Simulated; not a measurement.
AlGa3N4 in space group P3m1 (No. 156; Pearson symbol hP8) under volume change, r²SCAN (plane waves, PAW), shape and atoms relaxed at each volume.

```csv
V (Å³/atom),E − E(relaxed) (meV/atom),P (GPa),gap on the k-mesh (eV)
10.132,66.2,22.97,3.47
10.466,27.9,14.09,3.24
10.800,6.6,6.50,3.02
11.134,0.0,0.00,2.80
11.468,5.9,-5.56,2.59
11.802,22.6,-10.32,2.39
12.136,48.5,-14.38,2.19
```

### Question
What does a third-order Birch–Murnaghan fit give for V₀, B₀ and B′?

### Answer
V₀ = 11.13 Å³/atom, B₀ = 200 GPa, B′ = 4.2.

### Question
How does the gap respond to pressure near equilibrium?

### Answer
dE_g/d ln V ≈ -7.1 eV, so dE_g/dP = −(dE_g/d ln V)/B₀ ≈ 35 meV/GPa (for the gap sampled on this mesh).

The start of the workflow was typed in or built on a structure type; neither database checked (COD, Materials Project) lists it. Its standing as an ambient phase is unchecked. The cell was relaxed with r²SCAN under the symmetry of its start; its stability against distortions is not shown here. Spin–orbit coupling is left out wherever it is not named.

Potentials: the earlier of the program's two PAW sets. The files were generated under PBE; for other functionals the program regenerates the frozen cores, and for LDA and PBEsol the local potential too.
